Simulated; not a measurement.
**¹⁹⁷Au nuclear quadrupole resonance in MgAu4Se4Cl4O12**

Cell: a computed structure from the Materials Project (it need not be an observed phase), taken as it stands.

```cif
data_structure
_symmetry_space_group_name_H-M 'P 1'
_symmetry_Int_Tables_number 1
_cell_length_a 4.5677
_cell_length_b 9.8616
_cell_length_c 11.3222
_cell_angle_alpha 93.303
_cell_angle_beta 92.209
_cell_angle_gamma 94.239
_cell_volume 507.30
loop_
_atom_site_label
_atom_site_type_symbol
_atom_site_fract_x
_atom_site_fract_y
_atom_site_fract_z
_atom_site_occupancy
Mg1 Mg 0.16521 0.64022 0.93247 1
Se2 Se 0.27495 0.89783 0.75674 1
Se3 Se 0.76969 0.72418 0.11568 1
Se4 Se 0.23345 0.31130 0.92268 1
Se5 Se 0.73619 0.12440 0.26776 1
Au6 Au 0.97621 0.48561 0.60035 1
Au7 Au 0.98539 0.02023 0.00534 1
Au8 Au 0.02005 0.41703 0.18154 1
Au9 Au 0.97289 0.99344 0.51106 1
Cl10 Cl 0.69253 0.48627 0.31779 1
Cl11 Cl 0.48629 0.52362 0.64424 1
Cl12 Cl 0.73557 0.19245 0.53842 1
Cl13 Cl 0.24297 0.80527 0.48582 1
O14 O 0.31159 0.00365 0.88965 1
O15 O 0.34440 0.36154 0.07058 1
O16 O 0.09221 0.75523 0.79892 1
O17 O 0.91061 0.20453 0.94618 1
O18 O 0.06006 0.44563 0.87732 1
O19 O 0.05882 0.83259 0.06284 1
O20 O 0.59505 0.67479 0.98434 1
O21 O 0.05221 0.23314 0.24884 1
O22 O 0.98597 0.98056 0.68913 1
O23 O 0.04397 0.60262 0.11098 1
O24 O 0.66767 0.04145 0.12740 1
O25 O 0.93329 0.99871 0.33060 1
```

Atoms are numbered from 1 in the order listed; like atoms form one site, named after its first atom.

The numbers come from a DFT calculation (r2SCAN, plane waves and PAW, scalar-relativistic, 500 eV cutoff, Γ-centred 7×4×3 k-points, Fermi–Dirac smearing 0.05 eV).

¹⁹⁷Au: I = 3/2, Q = 547.0 mb (year-2017 value). Static lattice, zero field.

Problem. At which frequencies do the ¹⁹⁷Au NQR lines lie?

Solution. For I = 3/2 there is one line, ν = (|C_Q|/2)(1 + η²/3)^½.

```csv
site,atoms,V_zz (10²¹ V/m²),C_Q (MHz),η,line frequencies (MHz)
Au6,6,-20.7,-273,0.20,137.6
Au7,7,-5.41,-71.5,0.51,37.3
Au8,8,7.45,98.6,0.99,56.7
Au9,9,8.79,116,0.69,62.5
```

At Au6 V_zz runs parallel to the line that joins its two neighbours (within 1°).

At this cell the principal stresses reach 5 GPa in size with r2SCAN, which can matter for small gradients. The largest force is 1.2 eV/Å, so the atoms aren't at the calculated equilibrium and relaxing them would move these values. Spin–orbit coupling is left out, which by the program's warning shifts gradients at and beside heavy atoms such as Au by some per cent, and by up to a factor of two. With these PAW files V_zz is typically within 2 to 3 % of all-electron values, but misses above 10 % occur on Au.

Hardware: 2 threads of Intel Xeon Processor @ 2.50GHz (Skylake/Cascade Lake) (x86_64; 62 cores open to the job, memory cap 5.0 GiB, no GPU), a shared host with a load of 0.9 a core. Wall time 15 min, CPU time 30 min, peak memory 3.8 GiB.
